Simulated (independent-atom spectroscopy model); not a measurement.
Zn₂SbN₃: neutron scattering length density

Material: Zn₂SbN₃, density 6.292 g/cm³ (from a DFT-relaxed cell). Calculated from tabulated bound coherent scattering lengths (real part) and cross sections, with absorption scaled as 1/v; nuclear scattering only.

Wavelength 1 Å.

| Property | Result |
| --- | --- |
| Scattering length density | 5.79 × 10⁻⁶ Å⁻² |
| Critical q | 0.0171 Å⁻¹ |
| Absorption coefficient | 0.0918 cm⁻¹ |
| Incoherent coefficient | 0.0213 cm⁻¹ |
| N × coherent cross section (no crystal structure) | 0.579 cm⁻¹ |
| 1/e length, absorption and incoherent | 88.4 mm |
| X-ray scattering length density at Cu Kα (rₑNΣf₁, Henke) | 46.7 × 10⁻⁶ Å⁻² |
